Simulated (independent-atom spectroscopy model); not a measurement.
**Electron backscattering and penetration of Ca₂As₂O₇**

Material: Ca₂As₂O₇, density 3.558 g/cm³ (from a DFT-relaxed cell). Monte Carlo simulation with 6000 electron tracks, free-atom Dirac elastic cross sections and the Joy-Luo stopping power; no straggling, secondaries or channelling.

Beam tilt 0° from the normal.

```
beam (keV)  backscatter coefficient  mean exit energy / beam energy  depth holding 99 % of tracks (nm)  median deposition depth (nm)  radius holding 90 % of exits (nm)
         2                     0.23                            0.66                                 61                            20                                 32
         3                     0.23                            0.65                                110                            37                                 58
        20                     0.22                            0.64                               2500                           840                               1500
```

Run: 0.64 s of CPU time on 1 thread of Intel(R) Xeon(R) Processor @ 2.60GHz (shared host), peak memory 0.87 GiB.
